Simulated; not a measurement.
# PaFeSi in the BaPtSb-type structure

Level of theory: DFT, PBEsol, scalar-relativistic, collinear spin; plane waves to 420 eV with PAW datasets, Γ-centred 8×8×10 mesh, 0.05 eV Gaussian smearing. The datasets are the program's generated set soft_2.

```
Pa Fe Si
1.0
     4.12187    0.00000    0.00000
    -2.06094    3.56965    0.00000
     0.00000    0.00000    3.38853
Pa Fe Si
1 1 1
Direct
  0.00000 0.00000 0.00000
  0.66667 0.33333 0.50000
  0.33333 0.66667 0.50000
```

The structure was built from a prototype; whether the compound forms in it isn't claimed.

Magnetic state: ferromagnetic, site spin moments Pa -0.08; Fe 0.74 μB.

The cell above was scaled in volume, and shape and atoms were relaxed at each volume within its symmetry. Energies are counted from the cell above.

```
V (Å³/atom)  ΔE (meV/atom)  P (GPa)  largest moment (μB)
      15.95           12.9      6.4                 0.58
      16.29            3.1      3.0                 0.67
      16.62            0.0      0.0                 0.74
      16.95            2.8     -2.7                 0.83
      17.28           10.8     -5.1                 0.92
```

Task: What do the points give for the equilibrium volume, the bulk modulus and its pressure derivative (third-order Birch–Murnaghan)?

Result: V0 = 16.62 Å³/atom, B0 = 143 GPa, B0′ isn't fixed: the energies give 5.2, and a fit of the pressures differs by over 0.35.

B0·V0 = 142.6 GPa × 16.62 Å³ = 14.80 eV/atom sets the scale: near the minimum ΔE ≈ ½ B0 V0 x², with x = V/V0 − 1, and a pressure of 1.4 GPa squeezes the volume by about 1 %. At the ends of the curve: x = −4.0 % predicts 11.9 meV/atom and the run gives 12.9; x = +4.0 % predicts 11.8 meV/atom and the run gives 10.8. Compression costs more and expansion less than the parabola says, since the crystal stiffens as it shrinks; B0′ measures that.

The moment grows with the volume: wider spacing narrows the bands, and exchange then polarises them more fully.

The moments change along the equation of state, so B0 holds a magnetic softening and is less sure. No spin–orbit coupling, a notable omission for heavy elements. The run wasn't fully tested for a lower electronic state. Site moments are of spin, integrated over atomic spheres. The run is a metal.
